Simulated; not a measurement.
## MgO structure problem

Space group P4₂/mnm (No. 136); a = 5.498 Å, b = 5.498 Å, c = 3.267 Å, α = 90.00°, β = 90.00°, γ = 90.00°

| atom | site | symmetry | x | y | z |
|---|---|---|---|---|---|
| Mg | 4g | m.2m | 0.1791 | 0.1791 | 0.5000 |
| O | 4f | m.2m | 0.3163 | 0.3163 | 0.0000 |

Task: Compute the powder pattern for Fe Kα radiation (λ = 1.93735 Å).

Result: Simulated powder pattern, Fe Kα, λ = 1.93735 Å (kinematic, ideal powder, no thermal factors, no anomalous dispersion; the 30 strongest lines at most, above 1 %, up to 2θ = 90°):

```
2θ (°)  d (Å)  I/Imax (%)    hkl
------  -----  ----------  -----
28.85   3.888          21  (110)
40.35   2.808          91  (101)
41.26   2.749         100  (200)
45.57   2.501        10.0  (111)
46.40   2.459         9.0  (210)
59.08   1.965          23  (211)
59.77   1.944          13  (220)
67.71   1.739          17  (310)
70.88   1.671         3.3  (221)
72.75   1.633          20  (002)
74.60   1.598          69  (301)
80.07   1.506         1.9  (112)
87.23   1.404          20  (202)
89.02   1.382          35  (321)
```

Cell and atoms are relaxed ones (r2SCAN, not spin-polarised, no dispersion term). These elements were put into this structure type; it need not be a real phase. (spglib and pymatgen; tolerance 0.01 Å.)
